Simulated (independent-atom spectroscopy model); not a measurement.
Calculated: angle-resolved photoelectron peak ratio of a uniform film on a substrate, with effective attenuation lengths from TPP-2M inelastic mean free paths (nominal band gaps) corrected for elastic scattering by the single-scattering albedo, Dirac-Hartree-Slater cross sections, magic-angle geometry in the dipole approximation. Angles are from the surface normal. Film ZrO₂ (5.23 g/cm³) on Si (2.33 g/cm³), photon energy 1486.7 eV, peaks O 1s (film) and Si 2s (substrate).

Attenuation lengths: 1.62 nm for the film peak in the film, 2.16 nm for the substrate peak in the film and 2.75 nm in the substrate.

Task: The model is R = R∞·[1 − exp(−d/(L_f cos θ))]/exp(−d/(L_s cos θ)), with L_f and L_s the lengths of the film and substrate peaks in the film, and R∞ = 1.841 the ratio of the two bulk signals. How thick is the film?

```tsv
emission angle (°)	film/substrate ratio
0	0.935
10	0.952
20	1.00
30	1.10
40	1.27
45	1.40
50	1.57
55	1.80
```

Result: d = 0.73 nm. At normal emission 1 − exp(−d/L_f) = 0.362 and exp(−d/L_s) = 0.713, which gives R ≈ 0.935.
